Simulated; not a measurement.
B:
```xyz
12
Lattice="2.4304 1.4032 4.1539 -2.4304 1.4032 4.1539 0.0000 -2.8063 4.1539" Properties=species:S:1:pos:R:3 pbc="T T T"
B     -1.5626     0.9022     2.8029
B      1.5626    -0.9022     9.6587
B      0.0000    -1.8044     2.8029
B      0.0000     1.8044     9.6587
B      1.5626     0.9022     2.8029
B     -1.5626    -0.9022     9.6587
B     -0.9905     0.5718     4.4580
B      0.9905    -0.5718     8.0036
B      0.0000    -1.1437     4.4580
B      0.0000     1.1437     8.0036
B      0.9905     0.5718     4.4580
B     -0.9905    -0.5718     8.0036
```

Relaxed with PBE+D3(BJ). Special points in fractions of this cell's reciprocal vectors: Γ (0.000, 0.000, 0.000); T (0.500, 0.500, 0.500); H2 (0.757, 0.243, 0.500); H0 (0.500, -0.243, 0.243); L (0.500, 0.000, 0.000); S0 (0.371, -0.371, 0.000); S2 (0.629, 0.000, 0.371); F (0.500, 0.000, 0.500).

Q: List the band energies nearest the valence-band maximum at these points for PBE+D3(BJ) (plane waves, PAW).

A: In eV from the valence-band maximum; about four levels below and three above (degenerate sets whole), none deeper than 8.9 eV; points with the same levels are listed once.

```
k                     below           above
--  -----------------------  --------------
Γ   -1.52 -0.91 -0.91 -0.37  1.38 4.57 4.57
T    -3.13 -1.99 -1.99 0.00  2.49 2.74 2.74
H2  -2.55 -2.36 -1.99 -1.84  1.64 2.61 3.03
L   -2.85 -2.01 -1.78 -0.65  1.88 3.19 3.57
S0  -2.84 -2.45 -2.10 -1.78  1.78 2.13 3.08
F   -3.09 -2.68 -2.19 -1.99  1.39 2.59 2.81
```

Space group R-3m (α-B12). Symmetry was held in the PBE+D3(BJ) relaxation.

Potentials: the earlier of the program's two PAW sets.
